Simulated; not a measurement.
NbIr:
```yaml
crystal:
  lattice:
    - [2.84021, 0.00000, 0.00000]
    - [0.00000, 2.84021, 0.00000]
    - [0.00000, 0.00000, 3.85722]
  atoms:
    - { symbol: Ir, position: [0.00000, 0.00000, 0.00000] }
    - { symbol: Nb, position: [0.50000, 0.50000, 0.50000] }
```

Relaxed with PBEsol. Special points in fractions of this cell's reciprocal vectors: Γ (0.000, 0.000, 0.000); X (0.000, 0.500, 0.000); M (0.500, 0.500, 0.000); Z (0.000, 0.000, 0.500); R (0.000, 0.500, 0.500); A (0.500, 0.500, 0.500).

Problem. List the band energies nearest the Fermi level at these points for PBEsol (plane waves, PAW).

Solution. In eV from the Fermi level; about four levels below and three above (degenerate sets whole), none deeper than 8.9 eV; points with the same levels are listed once.

| k | below | above |
|---|---|---|
| Γ | -2.27 -2.27 -0.99 -0.24 | 1.51 3.82 4.50 |
| X | -1.88 -1.78 -1.61 -1.02 | 1.16 2.71 2.83 |
| M | -6.12 -6.02 -5.39 -5.39 | 1.46 2.11 2.92 2.92 |
| Z | -2.01 -1.33 -1.33 -0.01 | 0.92 1.81 1.81 |
| R | -2.64 -2.64 -2.37 -0.48 | 0.50 1.29 1.70 |
| A | -3.47 -3.47 -2.17 -2.17 -1.33 | 1.47 2.50 6.08 |

Space group P4/mmm (L1₀ or tetragonal B2). The workflow started from an entry of the Crystallography Open Database (COD). Its standing as an ambient phase is unchecked. The PBEsol relaxation kept the symmetry of its start; of distortions, only those at the zone centre were tested. No spin polarisation was allowed. Spin–orbit coupling is left out wherever it is not named.

Potentials: the later of the program's two PAW sets.
